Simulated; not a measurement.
MgRh:
```yaml
crystal:
  lattice:
    - [3.12244, 0.00000, 0.00000]
    - [0.00000, 3.12244, 0.00000]
    - [0.00000, 0.00000, 3.12244]
  atoms:
    - { symbol: Mg, position: [0.00000, 0.00000, 0.00000] }
    - { symbol: Rh, position: [0.50000, 0.50000, 0.50000] }
```

Relaxed with PBE.

Q: Which orbitals make up the states near the Fermi level at the PBE level (PAW)?

A: Within 0.5 eV of the Fermi level: Rh 4d 81 %, Mg 3s 7 %, Rh 5s 5 %, outside the projected shells 7 %. Projections are on Löwdin-orthogonalised atomic valence shells; empty p or d shells of many metals are not among them.

Q: Tabulate the density of states.

A: States/eV per cell of 2 atoms, in 0.25 eV bins, energy from the Fermi level.

```
E (eV)  total  Rh 4d  Rh 5s  Mg 3s
------  -----  -----  -----  -----
-7.00    0.00   0.00   0.00   0.00
-6.75    0.05   0.00   0.03   0.02
-6.50    0.10   0.00   0.05   0.05
-6.25    0.14   0.00   0.07   0.07
-6.00    0.17   0.00   0.09   0.08
-5.75    0.21   0.00   0.11   0.09
-5.50    0.24   0.01   0.12   0.11
-5.25    0.27   0.01   0.14   0.12
-5.00    0.31   0.02   0.15   0.13
-4.75    0.36   0.03   0.17   0.15
-4.50    0.42   0.06   0.19   0.16
-4.25    0.50   0.09   0.22   0.18
-4.00    0.65   0.17   0.27   0.20
-3.75    1.08   0.49   0.27   0.30
-3.50    1.89   1.17   0.22   0.47
-3.25    1.43   1.04   0.07   0.30
-3.00    0.54   0.40   0.05   0.08
-2.75    1.90   1.45   0.21   0.20
-2.50    4.36   3.69   0.31   0.25
-2.25    4.13   3.64   0.24   0.11
-2.00    2.47   2.30   0.04   0.02
-1.75    1.47   1.35   0.02   0.01
-1.50    2.46   2.30   0.04   0.02
-1.25    3.61   3.40   0.07   0.04
-1.00    2.99   2.81   0.07   0.05
-0.75    5.32   4.93   0.18   0.11
-0.50    3.50   3.15   0.12   0.12
-0.25    2.84   2.48   0.10   0.15
0.00     1.11   0.77   0.09   0.13
0.25     0.88   0.56   0.08   0.12
0.50     0.76   0.47   0.07   0.10
0.75     0.41   0.16   0.06   0.08
1.00     0.29   0.08   0.06   0.06
1.25     0.28   0.08   0.05   0.05
1.50     0.34   0.10   0.07   0.03
1.75     1.10   0.50   0.35   0.05
2.00     0.88   0.33   0.27   0.07
2.25     0.76   0.23   0.21   0.08
2.50     0.68   0.17   0.17   0.08
2.75     0.62   0.14   0.14   0.09
3.00     0.58   0.11   0.11   0.08
3.25     0.55   0.09   0.10   0.08
3.50     0.51   0.07   0.08   0.07
3.75     0.47   0.06   0.07   0.06
4.00     0.43   0.05   0.06   0.05
4.25     0.39   0.04   0.05   0.05
4.50     0.35   0.03   0.06   0.04
4.75     0.43   0.04   0.13   0.03
```

Space group Pm-3m (CsCl type). The first step of the workflow began from a Materials Project structure, measured or hypothetical; the Crystallography Open Database files this formula in space group No. 221, but the cells were not matched. Its standing as an ambient phase is unchecked. The PBE relaxation kept the symmetry of its start; whether a distortion lowers the energy is not shown. No spin polarisation was allowed. Spin–orbit coupling is left out wherever it is not named.

Potentials: the later of the program's two PAW sets.
